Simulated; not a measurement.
Computed with an electronic-structure code (plane waves, PAW, 600 eV cutoff): r²SCAN, scalar-relativistic, no spin polarisation, 10×10×10 k-mesh, Gaussian smearing of 0.05 eV; PAW files: the program's generated set soft_2.

The calculation on XS, where X is one element, gave:

```yaml
Space_group: Fm-3m (No. 225)
Conventional_cell: a = 6.100 Å, b = 6.100 Å, c = 6.100 Å, α = 90.00°, β = 90.00°, γ = 90.00°
Volume: 28.38 Å³/atom
Band_gap: zero (metallic)
Density_of_states_at_the_Fermi_level: 0.58 states/(eV·atom)
Bader_charges: X 1.70; S -1.70 e
f_electrons_orthogonalised_atomic_orbitals: X 0.49
Formation_energy_from_the_elements_0_K_uncorrected: -2.30 eV/atom
Bulk_modulus_Birch–Murnaghan: 78 GPa
Pressure_derivative_B0′: 4.7
```

Sites: X on 4b, S on 4a.

Question: Which element is X?
A. Ac
B. Pa
C. Ra
D. Fr

Answer: A. X is Ac, so the compound is AcS.

The structure was built from a prototype; whether the compound forms in it isn't claimed.

These numbers lack spin–orbit coupling. The cell is a metal with an odd number of electrons, and spin polarisation wasn't tried.

Time and hardware: 6 of the runs behind this (r2SCAN single point; inputs of 2 atoms) took 7.1 to 25 s of wall time each (median 7.6 s), on 2 threads of Arm Neoverse V1. The hosts were shared, and the program was a development build.
